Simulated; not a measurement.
# Calculated with an electronic-structure code: La₃W, settings compared

Run with:

```bash
dft run input.yaml --threads 1 --pin off --max-ram 2560MiB --backend cpu --events-out ev --progress --plain --runs-dir out
```

input.yaml:

```yaml
crystal:
  lattice:
    - [6.942856, 0.0, 0.0]
    - [-3.471428, 6.012694, 0.0]
    - [0.0, 0.0, 5.538497]
  atoms:
    - { symbol: W, position: [0.3333, 0.6667, 0.25] }
    - { symbol: W, position: [0.6666, 0.3333, 0.75] }
    - { symbol: La, position: [0.833, 0.666, 0.25] }
    - { symbol: La, position: [0.167, 0.833, 0.75] }
    - { symbol: La, position: [0.334, 0.167, 0.25] }
    - { symbol: La, position: [0.167, 0.334, 0.75] }
    - { symbol: La, position: [0.833, 0.167, 0.25] }
    - { symbol: La, position: [0.666, 0.833, 0.75] }
  symmetry: { tolerance: 0.0003 }
kpoints:
  mp_grid: { grid: [3, 3, 3], shift: [0, 0, 0] }
magnetization:
  spin_polarized: false
scf:
  occupations: { method: fermi_dirac }
hamiltonian:
  pseudopotentials: { kind: paw }
  xc: pbe
basis:
  ecutwfc: 420
output:
  forces: true
  stress: true
  eigenvalues: true
```

Origin of the cell: a known structure type with other elements, at an estimated volume, so it need not be a known compound.

The smearing width isn't typed, so it takes its default of 0.1 eV.

Output of this run (shortened):

```
Warning: the atoms were moved onto the symmetric positions of the space group found under crystal.symmetry.tolerance 3.0e-4 (fractional; no operation is sought that the atoms, as they stand i […]
Pseudopotentials: kind: paw
Pseudopotential: W, paw, valence charge 14, recommended cutoff 420 eV (normal), W.paw
Pseudopotential: La, paw, valence charge 11, recommended cutoff 420 eV (normal), La.paw
Functional definition: PBE
  exchange = pbe_x(kappa = kappa, mu = beta*pi^2/3)
  correlation = pbe_c(beta = beta)
Crystal: 8 atoms, lattice volume = 231.206 Å³
Basis set: ecut = 420 eV, 4489 PW (Γ), exchange–correlation on 96×96×80 points (8 copies of the dense FFT grid, shifted against one another)
Bands: 57, of which v1, the nominal top of the filled ones, is band 47 counted from 1 (46 counted from 0)
Symmetry: 24 space group operations
Space group: P63/mmc (ITA 194), of the structure as read, at distance tolerance 1.8e-3 Å
[… 5 lines left out …]
Initial density: superposition of atomic densities (neutral atoms: chi_scale 0, normalization atom), corrected by the library's trained network
Functional: x = pbe(κ = 0.804, μ = 0.219515), c = pbe(β = 0.066725)
SCF iter   1: F=—  HF=-58265.353887 eV  Δρ=4.72e-3  dr2=6.55e-2
SCF iter   2: F=—  HF=-58265.355062 eV  Δρ=2.36e-3  dr2=1.17e-2
SCF iter   3: F=—  HF=-58265.356086 eV  Δρ=5.50e-4  dr2=8.00e-4
SCF iter   4: F=—  HF=-58265.356125 eV  Δρ=8.34e-5  dr2=1.30e-5
SCF iter   5: F=—  HF=-58265.356076 eV  Δρ=1.81e-5  dr2=7.14e-7
SCF iter   6: F=-58265.356076 eV  HF=-58265.356076 eV  Δρ=4.46e-6  dr2=4.13e-8
SCF 1 converged in 6 iterations: F = -58265.356076 eV  dr2 = 4.13e-8
SCF converged after 6 iterations
Free energy (F): -58265.356076 eV
Harris-Foulkes:  -58265.356076 eV  (|F-HF|=2.92e-9)
Internal energy: -58264.974798 eV  (E = F + TS)
E sigma→0 (E₀):  -58265.165437 eV
Entropy (-TS):   -0.381278 eV (-47.660 meV/atom)
Fermi energy:    13.704700 eV
--- Per-component energies (eV) ---
  E_band       = -469.244021
  E_kinetic    = 2056.733902
  E_local      = -3653.653926  (includes V_loc(G=0)·N_el)
  E_nonlocal   = 582.881474
  E_hartree    = 1267.913873
  E_xc         = -1366.940292
  E_vxc        = -1359.779927  (∫ρ·V_xc dr)
  E_paw        = -49625.096783  (= ΣΔE_a)
  E_vpaw       = -631.258451  (= ΣTr[D̂ρ^β])
  E_aug_tail   = -0.000120  (compensation charges beyond the density's cutoff)
  E_ewald      = -7526.812926
  E_smearing   = -0.381278  (= −TS)
  Σ components = -58265.356076   (vs F -58265.356076, Δ=0.00e0)
--- Forces (eV/Å), atoms counted from 1 ---
  atom   1  W      0.000000    -0.000000     0.000000
  atom   2  W      0.000000    -0.000000     0.000000
  atom   3  La     0.000000    -1.200344     0.000000
  atom   4  La     1.039529    -0.600172     0.000000
  atom   5  La     1.039529     0.600172     0.000000
  atom   6  La     0.000000     1.200344     0.000000
  atom   7  La    -1.039529     0.600172     0.000000
  atom   8  La    -1.039529    -0.600172     0.000000
  max |Σ_I F_I| component: 6.66e-16 eV/Å
--- Stress (GPa, compression-positive) ---
       -0.909482       0.000000       0.000000
        0.000000      -0.909482       0.000000
        0.000000       0.000000       0.492537
  P = ⅓ Tr σ = -0.4421 GPa (-4.421 kbar)
```

The same input was run again with these changes:

1. `scf.lower_state_search` default → standard; `basis.ecutwfc` 420 → "700 eV"
2. `basis.xc_grid` default → 4
3. `scf.lower_state_search` default → "off"; `kpoints.mp_grid.shift` [0, 0, 0] → [0.5, 0.5, 0.5]
4. `kpoints.mp_grid.kspacing` default → 0.3; `scf.max_iter` default → 50

| run | end | SCF iterations | P (GPa) | max force component (eV/Å) | gap on mesh (eV) | moment (μB) | ΔE(σ→0) (meV/atom) |
| --- | --- | --- | --- | --- | --- | --- | --- |
| base | converged | 6 | -0.44 | 1.200 | none | – | 0 |
| 1 | converged | 6 | -0.44 | 1.200 | none | – | -0.55 |
| 2 | converged | 6 | -0.44 | 1.200 | none | – | 0.00 |
| 3 | converged | 6 | -0.20 | 1.359 | none | – | -2.39 |
| 4 | input refused | 0 | – | – | – | – | – |

Energies are compared only where functional, datasets, charge and starting cell are the same.

Caveats of the base run: no moments, though an odd count or open d shells may carry them; no spin-orbit coupling, though heavy elements are present; the k mesh is coarse if the cell is a metal.

Run 3: the k mesh keeps only part of the crystal's symmetry.

Time of the base run: 3.7 s on 1 thread of Intel(R) Xeon(R) 6975P-C (Granite Rapids), with other jobs on the host, peak memory 0.52 GiB, from the program's own first density.
